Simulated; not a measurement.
Data:

B (diamond, Fd-3m), a = 4.031 Å, b = 4.031 Å, c = 4.031 Å, α = 90.00°, β = 90.00°, γ = 90.00°; the cell used has 2 atoms.

This is the PBEsol-relaxed structure.

Task: All from PBEsol (plane waves, PAW), unless another level is named. Give the highest zone-centre frequency.

Result: 574 cm⁻¹.

Task: What about the bulk modulus (Birch–Murnaghan fit)?

Result: 183 GPa.

The start of the workflow was typed in or built on a structure type; neither database checked (COD, Materials Project) lists it. It is not the phase usual at ambient conditions (space group No. 166). The PBEsol relaxation kept the symmetry of its start. At this level the phase is mechanically unstable. As this level gives no gap, phonon frequencies hold no LO–TO term and depend on the k-mesh and smearing (Fermi–Dirac, 0.1 eV here).

Potentials: the earlier of the program's two PAW sets. The files were generated under PBE; for other functionals the program regenerates the frozen cores, and for LDA and PBEsol the local potential too.
